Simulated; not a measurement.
Relaxed-ion elastic tensor of AlNi₃B (anti-perovskite, space group No. 221) in GPa (Voigt order), r²SCAN (plane waves, PAW); density 6.62 g/cm³, 10.72 Å³ per atom.

```
 399  94.2  94.2   0.0   0.0   0.0
94.2   399  94.2   0.0   0.0   0.0
94.2  94.2   399   0.0   0.0   0.0
 0.0   0.0   0.0  39.0   0.0   0.0
 0.0   0.0   0.0   0.0  39.0   0.0
 0.0   0.0   0.0   0.0   0.0  39.0
```

Is the crystal mechanically stable?

Yes: the smallest eigenvalue of C is 39.0 GPa.

Work out the Voigt, Reuss and Hill averages.

K_V = 196, K_R = 196, K_H = 196; G_V = 84.3, G_R = 55.5, G_H = 69.9 GPa.

Give Young's modulus, Poisson's ratio, Pugh's ratio and the universal anisotropy index.

E = 9KG/(3K + G) = 187 GPa; ν = 0.34; K/G = 2.80 (ductile by the Pugh limit of 1.75); A_U = 5G_V/G_R + K_V/K_R − 6 = 2.59.

Estimate the sound speeds and the Debye temperature.

v_l = √((K + 4G/3)/ρ) = 6600 m/s, v_t = √(G/ρ) = 3250 m/s, mean 3650 m/s; Θ = (h/k)(3n/4πV)^(1/3) v_m = 492 K.

Give the Zener ratio and Young's modulus along [100], [110] and [111].

A = 2C44/(C11 − C12) = 0.26; 1/E = S11 − 2(S11 − S12 − S44/2)Γ with Γ = 0, 1/4, 1/3 gives 363, 133, 110 GPa.

Solve the Christoffel equation for the three sound speeds along [100], [110], [111].

Eigenvalues of C_ijkl n_j n_l equal ρv². In km/s, slowest first: [100] 2.43, 2.43, 7.76; [110] 2.43, 4.79, 6.56; [111] 4.16, 4.16, 6.11.

Space group Pm-3m (anti-perovskite). The start of the workflow was typed in or built on a structure type; neither database checked (COD, Materials Project) lists it. Its standing as an ambient phase is unchecked. The r²SCAN relaxation kept the symmetry of its start; its stability against distortions is not shown here. The workflow began spin-polarised and lost its moments. As this level gives no gap, shear constants depend on the k-mesh and smearing (Fermi–Dirac, 0.1 eV here).

Potentials: the earlier of the program's two PAW sets. The files were generated under PBE; for other functionals the program regenerates the frozen cores, and for LDA and PBEsol the local potential too.
